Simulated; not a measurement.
AlAs:
```yaml
crystal:
  lattice:
    - [4.00387, 0.00000, 0.00000]
    - [-2.00194, 3.46746, 0.00000]
    - [0.00000, 0.00000, 6.57922]
  atoms:
    - { symbol: Al, position: [0.33333, 0.66667, 0.00073] }
    - { symbol: Al, position: [0.66667, 0.33333, 0.50073] }
    - { symbol: As, position: [0.33333, 0.66667, 0.37527] }
    - { symbol: As, position: [0.66667, 0.33333, 0.87527] }
```

Relaxed with PBEsol.

### Question
Give charges and volumes of the independent atoms from Bader basins, PBEsol in a plane-wave PAW code.

### Answer


| atom | Bader charge (e) | Bader volume (Å³) |
|---|---|---|
| Al1 | +1.96 | 8.2 |
| As3 | -1.96 | 37.5 |

Space group P6_3mc (wurtzite). The workflow started from a Materials Project entry (that database holds measured and hypothetical structures alike); the Crystallography Open Database copy checked does not list it. It is not the phase usual at ambient conditions (space group No. 216). The PBEsol relaxation kept the symmetry of its start; whether a distortion lowers the energy is not shown.

Potentials: the later of the program's two PAW sets.
